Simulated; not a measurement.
**TaMn: course of a relaxation**

Method: DFT PBE, scalar-relativistic, plane waves, PAW. Settings: 420 eV cutoff, 16×16×10 k-mesh, Gaussian smearing of 0.10 eV, collinear spin.

What was changed in NbRe: Nb → Ta, Re → Mn on all its sites, cell and atoms relaxed.

Spin-orbit coupling is left out, which matters for the bands and energies of heavy elements.

Input:

```yaml
crystal:
  lattice:
    - [1.5899235347, -2.291994258, 0.0]
    - [1.5899235347, 2.291994258, 0.0]
    - [0.0, 0.0, 4.0377790316]
  atoms:
    - { symbol: Ta, position: [0.0, 0.0, 0.0], spin: -0.14 }
    - { symbol: Mn, position: [0.5, 0.5, 0.5], spin: 0.83 }
basis:
  ecutwfc: 420
kpoints:
  mp_grid: { grid: [16, 16, 10] }
hamiltonian:
  xc: pbe
scf:
  occupations: { method: gaussian, width: 0.1 }
output:
  forces: true
  stress: true
  eigenvalues: true
  populations: true
magnetization:
  spin_polarized: true
relax:
  adjacent_minimum: "off"
  f_tol: 0.01
  max_steps: 60
  cell: { stress_tol: 0.1 }
```

F is the free energy. Steps run on the plane waves of an earlier cell, but the last one, and at times one on the way, on a freshly chosen basis, so a repeated geometry can differ a little in energy.

Steps:

```json
{"step": "1", "F − F(1) (eV)": "0.0000", "largest force component (eV/Å)": "0.000", "V (Å³/atom)": "14.714", "P (GPa)": "0.11"}
{"step": "2", "F − F(1) (eV)": "-0.0001", "largest force component (eV/Å)": "0.000", "V (Å³/atom)": "14.735", "P (GPa)": "-0.14"}
{"step": "3", "F − F(1) (eV)": "-0.0001", "largest force component (eV/Å)": "0.000", "V (Å³/atom)": "14.722", "P (GPa)": "0.06"}
{"step": "4", "F − F(1) (eV)": "-0.0001", "largest force component (eV/Å)": "0.000", "V (Å³/atom)": "14.722", "P (GPa)": "0.06"}
```

Relaxed structure:

```
CELL_PARAMETERS angstrom
1.59438 -2.29270 0.00000
1.59438 2.29270 0.00000
0.00000 0.00000 4.02741
ATOMIC_POSITIONS crystal
Ta 0.00000 0.00000 0.00000
Mn 0.50000 0.50000 0.50000
```

The structure is orthorhombic, space group Cmmm (No. 65). Conventional cell: a = 3.189 Å, b = 4.585 Å, c = 4.027 Å, α = 90.00°, β = 90.00°, γ = 90.00°. Around Ta (site symmetry mmm) lie 4 Mn at 2.57 Å and 4 Ta at 2.79 Å. Mn (site symmetry mmm) has 4 Ta at 2.57 Å and 4 Mn at 2.79 Å as nearest neighbours.

The run converged. The run took of the order of 110 core-seconds.